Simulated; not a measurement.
ZnF₂ (rutile), relaxed and computed with several functionals (plane waves, PAW). Much of their spread follows the volume that each gives.

```
functional  V (Å³/atom)  B₀ by P(V) fit (GPa)
----------  -----------  --------------------
PBE               12.20                     ?
PBEsol            11.60                   105
LDA               11.03                   125
HSE06             11.77                   102
r²SCAN            11.53                   114
```

### Question
Fit a straight line to ln B₀ against ln V and predict the withheld value.

### Answer
Least squares on the 4 shown rows: ln B₀ = -3.12 × ln V + (12.325), with a scatter of 2 %. For PBE this gives 91.9. The run itself gave 89.1, lower by somewhat more than the scatter; PBE's volume lies outside the fitted range.

All cells were relaxed under the symmetry of their starts (and spin orders); stability against distortions was not tested throughout.

Potentials: the later of the program's two PAW sets.

The program is a plane-wave DFT code.
